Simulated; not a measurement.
Input:

Input:
```yaml
crystal:
  lattice:
    - [2.9397320378, 0.0, 0.0]
    - [-1.4698660189, 2.545882625, 0.0]
    - [0.0, 0.0, 7.5762]
  atoms:
    - { symbol: Ti, position: [0.3333333333, 0.6666666667, 0.6994] }
    - { symbol: Ti, position: [0.3333333333, 0.6666666667, 0.3006] }
    - { symbol: Si, position: [0.0, 0.0, 0.0] }
    - { symbol: B, position: [0.0, 0.0, 0.5] }
    - { symbol: B, position: [0.6666666667, 0.3333333333, 0.5] }
kpoints:
  mp_grid: { grid: [9, 9, 3] }
basis: { xc_grid: 2 }
hamiltonian:
  xc: pbesol
  pseudopotentials: { paw: { folder: ./paw }, kind: paw }
scf:
  occupations: { method: gaussian, width: 0.05 }
relax:
  f_tol: 0.02
  max_steps: 150
  cell: {}
output: { eigenvalues: true }
```

Output (shortened):

```
Pseudopotential: Ti, paw, valence charge 12
Pseudopotential: Si, paw, valence charge 4
Pseudopotential: B, paw, valence charge 3
Functional definition: PBEsol
Crystal: 5 atoms, lattice volume = 56.702 Å³
Basis set: ecut = 420 eV, 1081 PW (Γ), exchange–correlation on 40×40×108 points (8 copies of the dense FFT grid, shifted against one another)
Bands: 22, of which v1, the nominal top of the filled ones, is band 17 counted from 1 (16 counted from 0)
Symmetry: 12 space group operations
Space group: P-6m2 (ITA 187), of the structure as read, at distance tolerance 3.8e-5 Å
k-points: 24 of 243 (time reversal used)
SCF 1 converged in 8 iterations: F = -5878.943760 eV  dr2 = 4.33e-8
relax step   1: F+E_penalty+E_count = -5878.94375961 eV  Δ(F+E_penalty+E_count) = +0.000e0 eV  max|allowed force component| = 2.089e0 eV/Å  Δτ_max = 0.0000 Å  P = +2.017 GPa  Ω = 56.702 Å³  (8 SCF iters, dr2 threshold 1.00e-7 eV, accepted)
Crystal: 5 atoms, lattice volume = 54.463 Å³
Basis set: ecut = 420 eV, 1045 PW (Γ), exchange–correlation on 40×40×108 points (8 copies of the dense FFT grid, shifted against one another)
SCF 2 converged in 6 iterations: F = -5879.308921 eV  dr2 = 2.26e-7
relax step   2: F+E_penalty+E_count = -5879.30892069 eV  Δ(F+E_penalty+E_count) = -3.652e-1 eV  max|allowed force component| = 3.153e-1 eV/Å  Δτ_max = 0.1227 Å  P = +4.389 GPa  Ω = 54.463 Å³  energy of the carried Pulay correction = +1.261e-3 eV  (6 SCF …
Crystal: 5 atoms, lattice volume = 55.275 Å³
SCF 3 converged in 6 iterations: F = -5879.330053 eV  dr2 = 8.43e-9
relax step   3: F+E_penalty+E_count = -5879.33005292 eV  Δ(F+E_penalty+E_count) = -2.113e-2 eV  max|allowed force component| = 1.146e-1 eV/Å  Δτ_max = 0.0096 Å  P = +1.040 GPa  Ω = 55.275 Å³  energy of the carried Pulay correction = +7.982e-4 eV  (6 SCF …
Crystal: 5 atoms, lattice volume = 55.518 Å³
Basis set: ecut = 420 eV, 1057 PW (Γ), exchange–correlation on 40×40×108 points (8 copies of the dense FFT grid, shifted against one another)
SCF 4 converged in 6 iterations: F = -5879.331341 eV  dr2 = 2.30e-9
relax step   4: F+E_penalty+E_count = -5879.33134101 eV  Δ(F+E_penalty+E_count) = -1.288e-3 eV  max|allowed force component| = 7.079e-3 eV/Å  Δτ_max = 0.0056 Å  P = +0.005 GPa  Ω = 55.518 Å³  energy of the carried Pulay correction = +6.609e-4 eV  (6 SCF …
Crystal: 5 atoms, lattice volume = 55.522 Å³
SCF 5 converged in 6 iterations: F = -5879.331346 eV  dr2 = 8.33e-12
relax step   5: F+E_penalty+E_count = -5879.33134623 eV  Δ(F+E_penalty+E_count) = -5.225e-6 eV  max|allowed force component| = 6.136e-4 eV/Å  Δτ_max = 0.0003 Å  P = +0.002 GPa  Ω = 55.522 Å³  energy of the carried Pulay correction = +6.588e-4 eV  (6 SCF …
Crystal: 5 atoms, lattice volume = 55.522 Å³
Basis set: ecut = 420 eV, 1045 PW (Γ), exchange–correlation on 40×40×100 points (8 copies of the dense FFT grid, shifted against one another)
SCF 6 converged in 6 iterations: F = -5879.331071 eV  dr2 = 4.73e-12
relax step   6: F+E_penalty+E_count = -5879.33107137 eV  Δ(F+E_penalty+E_count) = +2.749e-4 eV  max|allowed force component| = 1.055e-3 eV/Å  Δτ_max = 0.0000 Å  P =  0.000 GPa  Ω = 55.522 Å³  stress off target by 4.76e-3 GPa  SCF on the basis re-selected at …
SCF converged after 6 iterations
Free energy (F): -5879.331071 eV
Harris-Foulkes:  -5879.331071 eV  (|F-HF|=3.64e-12)
Internal energy: -5879.329717 eV  (E = F + TS)
E sigma→0 (E₀):  -5879.330394 eV
Entropy (-TS):   -0.001354 eV (-0.271 meV/atom)
Fermi energy:    13.716266 eV
--- Per-component energies (eV) ---
  E_band       = -238.097348
  E_kinetic    = 708.411113
  E_local      = -2157.274326  (includes V_loc(G=0)·N_el)
  E_nonlocal   = 161.844053
  E_hartree    = 911.697842
  E_xc         = -356.840608
  E_vxc        = -421.659799  (∫ρ·V_xc dr)
  E_paw        = -2681.869517  (= ΣΔE_a)
  E_vpaw       = -352.814009  (= ΣTr[D̂ρ^β])
  E_aug_tail   = -0.000098  (compensation charges beyond the density's cutoff)
  E_ewald      = -2465.637928
  E_core_change = 0.339752  (= ΣΔE_core)
  E_smearing   = -0.001354  (= −TS)
  E_closure    = 0.000000  (closes the sum)
  Σ components = -5879.331071   (vs F -5879.331071, Δ=0.00e0)
--- Forces (eV/Å), atoms counted from 1 ---
  atom   1  Ti     0.00000000     0.00000000     0.00105471
  atom   2  Ti     0.00000000     0.00000000    -0.00105471
  atom   3  Si     0.00000000     0.00000000     0.00000000
  atom   4  B      0.00000000     0.00000000     0.00000000
  atom   5  B      0.00000000     0.00000000     0.00000000
  max |Σ_I F_I| component: 3.70e-17 eV/Å
--- Stress (GPa, compression-positive) ---
        0.002305       0.000000       0.000000
        0.000000       0.002305       0.000000
        0.000000       0.000000      -0.004763
  P = ⅓ Tr σ = -0.0001 GPa (-0.001 kbar)
--- Band table (eV; the first three rows and the last of 24) ---
  k-point 0: bands = ["-42.7731", "-42.7611", "-19.4132", "-19.2583", "-18.8964", "-18.8964", "-18.8841", "-18.8841", "0.8566", "3.2722", "6.7630", "11.4719", "11.5643", "11.7207", "11.7207", "14.2208", "14.2208", "14.3964", "14.3964", "15.0427", "15.8094", "15.8094"]
  k-point 1: bands = ["-42.7728", "-42.7614", "-19.4046", "-19.2671", "-18.8961", "-18.8961", "-18.8844", "-18.8844", "0.9676", "2.9461", "7.5095", "9.8727", "11.7302", "11.7302", "12.7083", "14.2977", "14.2977", "14.3410", "14.3410", "14.8499", "15.6308", "15.6308"]
  k-point 2: bands = ["-42.7656", "-42.7537", "-19.4019", "-19.2494", "-18.9506", "-18.9367", "-18.9087", "-18.8959", "1.0747", "3.4783", "7.0740", "10.8657", "11.3772", "11.3796", "11.7430", "13.9370", "13.9937", "14.2398", "14.6288", "14.9241", "15.7298", "16.3018"]
  k-point 23: bands = ["-42.7000", "-42.6893", "-19.2966", "-19.2131", "-19.2078", "-19.1926", "-19.1870", "-19.1773", "5.2475", "5.2560", "7.0087", "7.9636", "9.9546", "10.3101", "11.0866", "11.2010", "11.6077", "13.1771", "15.6312", "15.8161", "15.8834", "16.9118"]
--- Relaxed structure (5 steps of the walk, 5 accepted, 1 SCFs on fresh bases) ---
  F+E_penalty+E_count = -5879.33107137 eV   max|allowed force component| = 1.055e-3 eV/Å   (the final SCF, on the basis selected at the relaxed cell)
  cell:  # Å, volume = 55.5215 Å³
    - [2.9874109834652427, 2.6467131650943076e-18, 1.9367137022539993e-18]
    - [-1.4937054917326213, 2.587173803225553, -9.68356851126999e-19]
    - [4.991247556750962e-18, 0.0, 7.183580108972264]
  atoms:
    - { symbol: Ti, position: [0.3333333333333333, 0.6666666666666666, 0.7175734935678187] }
    - { symbol: Ti, position: [0.3333333333333333, 0.6666666666666666, 0.2824265064321814] }
    - { symbol: Si, position: [-1.4802973661453348e-17, -2.368475786026406e-17, 0.0] }
    - { symbol: B, position: [-1.4802973661453342e-17, -2.3684757860264055e-17, 0.5] }
    - { symbol: B, position: [0.6666666666666667, 0.3333333333333333, 0.5] }
```

Cost: very roughly 40 core-seconds on shared cores.

The start of the workflow was typed in or built on a structure type; neither database checked (COD, Materials Project) lists it. Its standing as an ambient phase is unchecked. The PBEsol relaxation kept the symmetry of its start; whether a distortion lowers the energy is not shown. The run is not spin-polarised.

Potentials: the earlier of the program's two PAW sets. The files were generated under PBE; for other functionals the program regenerates the frozen cores, and for LDA and PBEsol the local potential too.

The program is a plane-wave DFT code.
